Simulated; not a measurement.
With DFT-PBEsol with PAW potentials, CaO in the zinc blende structure (F-43m) relaxes to a = 5.179 Å. Ca has 4 nearest neighbours from 2.24 Å (tetrahedral); O has 4 nearest neighbours from 2.24 Å (tetrahedral). Against the elements it lies at -269 kJ/mol of atoms, with no fitted shifts.

The Kohn–Sham gap is 3.27 eV (indirect). The valence maximum lies at W and the conduction minimum at Γ. The screened hybrid HSE06 puts the gap at 4.81 eV. Electrons at the band edge weigh 0.42 mₑ (isotropic).

The bulk modulus is 81.8 GPa. The relaxed-ion elastic constants in GPa are C11 = 92.1, C12 = 76.7, C44 = 37.1. The elastic constants imply a Debye temperature near 355 K. Perturbation theory gives ε∞ = 3.34. Letting the ions move raises it to ε0 = 7.07. Born charges are Ca +2.09, O -2.09 e. The phonon dispersion is stable (no imaginary branch). Without the LO–TO term the highest mode at Γ lies at 381 cm^-1.

The start of the workflow was typed in or built on a structure type; neither database checked (COD, Materials Project) lists it. It is not the phase usual at ambient conditions (space group No. 225). Symmetry was held in the PBEsol relaxation. The references are the lowest solids computed at this level, not always the standard phases (solids in place of the gases).

Potentials: the earlier of the program's two PAW sets. The files were generated under PBE; for other functionals the program regenerates the frozen cores, and for LDA and PBEsol the local potential too.
